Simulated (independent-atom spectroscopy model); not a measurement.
**Data sheet for LaSe₂ from an independent-atom model**

Density 6.246 g/cm³ (from a DFT-relaxed cell); formula mass 297 g/mol; mass fractions La 46.8 %, Se 53.2 %.

**Electron-excited X-ray lines.** Simulated for a thin foil from relativistic binary-encounter-Bethe cross sections with tabulated yields, Coster-Kronig feeding and branching; no absorption or detector response. Only a fixed set of main lines is modelled (Kα, Kβ; from Sc Lℓ, Lη, Lα, Lβ1-4,6,15, Lγ1-3; from Gd Mα and Mβ, which are rough), and Siegbahn partners within 80 eV are merged at their weighted mean. Lines under 0.5 % are left out.

Conditions: 120 keV beam, spectrum up to 20 keV.

| energy (keV) | assignment | relative intensity |
| --- | --- | --- |
| 1.204 | Se Lℓ | 4.5 |
| 1.245 | Se Lη | 1.7 |
| 1.379 | Se Lα1,2 | 100.0 |
| 1.419 | Se Lβ1 | 42.7 |
| 1.490 | Se Lβ3,4 | 5.9 |
| 4.121 | La Lℓ | 1.7 |
| 4.529 | La Lη | 0.53 |
| 4.649 | La Lα1,2 | 43.6 |
| 5.042 | La Lβ1 | 19.2 |
| 5.062 | La Lβ4 | 2.9 |
| 5.143 | La Lβ3 | 4.5 |
| 5.384 | La Lβ2,15 | 7.1 |
| 5.792 | La Lγ1 | 3.2 |
| 6.069 | La Lγ2,3 | 1.7 |
| 11.208 | Se Kα1,2 | 66.9 |
| 12.494 | Se Kβ1,3 | 10.0 |
| 12.652 | Se Kβ2 | 0.55 |

**X-ray fluorescence.** Calculated with the Sherman equation for a thick sample under monochromatic light: primary fluorescence only, ideal detector. Only a fixed set of main lines is modelled (Kα, Kβ; from Sc Lℓ, Lη, Lα, Lβ1-4,6,15, Lγ1-3; from Gd Mα and Mβ, which are rough), and Siegbahn partners within 80 eV are merged at their weighted mean. Lines under 1 keV or 0.3 % are left out.

Conditions: 12 keV photons, incidence 60°, take-off 40° from the surface.

```
energy (keV)  assignment  relative intensity  depth (μm)
       1.379    Se Lα1,2                0.63        0.31
       1.419      Se Lβ1                0.32        0.33
       4.121       La Lℓ                 2.9         2.0
       4.529       La Lη                 1.5         2.5
       4.649    La Lα1,2               100.0         2.7
       5.042      La Lβ1                67.9         3.2
       5.062      La Lβ4                11.5         3.2
       5.143      La Lβ3                18.2         3.3
       5.212      La Lβ6                 1.1         3.4
       5.384   La Lβ2,15                22.5         3.7
       5.792      La Lγ1                 9.3         2.6
       6.069    La Lγ2,3                 5.0         2.4
```

The depth is the 1/e sampling depth of each line in this geometry.

**Electron mean free paths.** Computed with TPP-2M (inelastic) and free-atom Dirac partial waves (elastic, transport); the effective attenuation length for overlayers is L = λ(1 − 0.738 ω) with albedo ω = λ/(λ + λ_tr). The TPP-2M gap parameter is set to 0, which shortens the paths if the solid is an insulator. Both formulas are extrapolated above 2 keV.

TPP-2M valence count per formula unit: 21; free-electron plasmon energy 19.1 eV.

```
energy (eV)  inelastic λ (nm)  elastic (nm)  transport (nm)  albedo  attenuation length (nm)
        180             0.638         0.437            1.48   0.300                    0.496
        200             0.674         0.460            1.50   0.310                    0.519
        300             0.852         0.552            1.82   0.319                    0.652
        700              1.52         0.826            3.77   0.287                     1.20
       1000              1.98         0.996            5.61   0.261                     1.60
       3000              4.69          1.85            23.3   0.168                     4.11
       5000              7.14          2.52            48.5   0.128                     6.47
```
